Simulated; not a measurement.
TiGeN₄Si:
```xyz
7
Lattice="2.9837 0.0000 0.0000 -1.4919 2.5840 0.0000 0.0000 0.0000 40.0000" Properties=species:S:1:pos:R:3 pbc="T T F"
N      1.4919     0.8613    16.5623
Si     0.0000     0.0000    17.0373
N      0.0000     0.0000    18.7759
Ti     0.0000     1.7227    19.8837
N      1.4919     0.8613    20.9762
Ge     1.4919     0.8613    22.8255
N      0.0000     0.0000    23.4377
```
The layer is periodic in x and y and isolated along z.

Relaxed with r²SCAN+D4. Special points in fractions of this cell's reciprocal vectors: Γ (0.000, 0.000, 0.000); M (0.500, 0.000, 0.000); K (0.333, 0.333, 0.000).

Task: List the band energies nearest the valence-band maximum at these points for DFT-r²SCAN+D4 with PAW potentials.

Result: In eV from the valence-band maximum; about four levels below and three above (degenerate sets whole), none deeper than 8.9 eV; points with the same levels are listed once.

```
k                        below           above
-  ---------------------------  --------------
Γ  -2.35 -2.35 -1.35 0.00 0.00  2.05 2.05 2.31
M      -2.83 -2.02 -1.07 -1.04  1.05 3.38 3.73
K      -3.41 -1.98 -1.85 -1.45  2.62 3.16 3.22
```

Space group P3m1 (Janus MA2Z4-type). The layer was typed in or built on a layer type; whether it exists free-standing was not checked. The cell was relaxed with r²SCAN+D4 under the symmetry of its start; whether a distortion lowers the energy is not shown. No spin polarisation was allowed. Spin–orbit coupling is left out wherever it is not named.

Potentials: the later of the program's two PAW sets.
